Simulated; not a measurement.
## Zr$_{3}$Zn: what symmetry allows forces and stress to be

```yaml
crystal:
  lattice:
    - [-2.14018, 2.14018, 4.49101]
    - [2.14018, -2.14018, 4.49101]
    - [2.14018, 2.14018, -4.49101]
  atoms:
    - { symbol: Zr, position: [0.75000, 0.25000, 0.50000] }
    - { symbol: Zr, position: [0.25000, 0.75000, 0.50000] }
    - { symbol: Zr, position: [0.50000, 0.50000, 0.00000] }
    - { symbol: Zn, position: [0.02103, 0.00000, 0.02103] }
```

Level of theory: DFT PBE, scalar-relativistic, plane waves, PAW.

Cutoff 420 eV; k points 12×12×12 on the computed 4-atom cell (Γ-centred); Gaussian smearing, width 0.10 eV; no spin polarisation.

This distorted cell has space group Imm2, with 4 operations.

Task: Without a calculation: in which directions can each atom feel a force?

Result: A force must be left unchanged by every operation that keeps its atom in place, so it lies in the space that those operations leave fixed. Atoms that the group maps onto each other feel forces of one size.
```csv
atom,site symmetry,operations at the site,equivalent to atom,allowed force (Cartesian)
Zr1,m..,2,1,"in the plane normal to (1.00, 0.00, 0.00)"
Zr2,m..,2,1,"in the plane normal to (1.00, 0.00, 0.00)"
Zr3,mm2,4,3,"along (0.00, 1.00, 0.00)"
Zn4,mm2,4,4,"along (0.00, 1.00, 0.00)"
```

That leaves 4 independent force components of 12, tied by 1 condition that the forces sum to zero, so 3 remain. A relaxation in this cell that keeps the symmetry moves the atoms in these directions alone.

Task: And the stress tensor?

Result: It must be invariant under the point group, which leaves 3 independent components: yz, xz, xy vanish.

Task: Do the computed values obey this?

Result: Yes. Forces (eV/Å):
```
Zr1  0.000  0.084  0.013
Zr2  0.000  0.084 -0.013
Zr3  0.000  0.214  0.000
Zn4  0.000 -0.382  0.000
```

Stress (GPa, compression positive, xx yy zz yz xz xy): 0.78 0.76 0.67 0.00 0.00 0.00. The program imposes the same operations on density, forces and stress, so this confirms the analysis and is no independent test of the calculation.

Run time: the PBE single point behind this (4 atoms in its input) needed 64 s of wall time on one thread (processor not recorded). Command: `dft run input.yaml --threads 1 --pin off --max-ram 1331MiB --backend cpu --events-out ev --progress --plain --runs-dir out`. The program was a development build.
